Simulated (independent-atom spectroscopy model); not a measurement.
Calculated thin-foil intensities (RBEB ionisation, xraylib yields and rates) for an ideal detector. Only a fixed set of main lines is modelled (Kα, Kβ; from Sc Lℓ, Lη, Lα, Lβ1-4,6,15, Lγ1-3; from Gd Mα and Mβ, which are rough), and Siegbahn partners within 80 eV are merged at their weighted mean. Lines under 0.5 % are left out. Conditions: 80 keV beam, spectrum up to 10 keV.

Q: Every element of the compound shows at least one peak. Which elements are present, and in what ratio?

| energy (keV) | relative intensity |
| --- | --- |
| 0.500 | 4.1 |
| 0.510 | 1.2 |
| 0.525 | 100.0 |
| 0.572 | 25.7 |
| 0.581 | 8.1 |
| 0.652 | 1.8 |
| 1.582 | 3.8 |
| 1.649 | 1.4 |
| 1.806 | 96.3 |
| 1.872 | 41.3 |
| 1.902 | 0.56 |
| 1.943 | 5.7 |
| 2.196 | 0.72 |
| 5.412 | 43.2 |
| 5.947 | 5.6 |

In this model the signal per atom, relative to the largest, is 0.898 for the peak at 5.412, 0.519 for the peak at 0.525, 1.00 for the peak at 1.806.

A: Sr₂CrO₄. Assignments: 0.500 Cr Lℓ, 0.510 Cr Lη, 0.525 O Kα1,2, 0.572 Cr Lα1,2, 0.581 Cr Lβ1, 0.652 Cr Lβ3,4, 1.582 Sr Lℓ, 1.649 Sr Lη, 1.806 Sr Lα1,2, 1.872 Sr Lβ1, 1.902 Sr Lβ6, 1.943 Sr Lβ3,4, 2.196 Sr Lγ2,3, 5.412 Cr Kα1,2, 5.947 Cr Kβ1,3. Intensity over signal per atom gives Cr 43.2/0.898 ≈ 48, O 100.0/0.519 ≈ 190, Sr 96.3/1.00 ≈ 96, in the ratio 1 : 4 : 2.
